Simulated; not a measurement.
Question: Each is relaxed and computed with LDA (plane waves, PAW). Which is the only metal?
(A) BN, Pnma (B on 4c, N on 4c)
(B) BC5, I-4m2 (B on 2c, C on 4e, C on 2b, C on 4f)
(C) BP, wurtzite
(D) BAs, wurtzite

Answer: B, BC5, I-4m2 (B on 2c, C on 4e, C on 2b, C on 4f). BC5: metal; BP: gap 0.79 eV (indirect); BAs: gap 1.05 eV (indirect); BN: gap 5.63 eV (indirect). Not the usual ambient phase: BP, wurtzite; BAs, wurtzite; BN, Pnma (B on 4c, N on 4c). Standing as an ambient phase not checked: BC5, I-4m2 (B on 2c, C on 4e, C on 2b, C on 4f). All cells were relaxed under the symmetry of their starts (and spin orders); stability against distortions was not tested throughout. Scalar-relativistic: spin–orbit coupling is off unless named, which matters more the heavier the elements.

Potentials: the later of the program's two PAW sets.
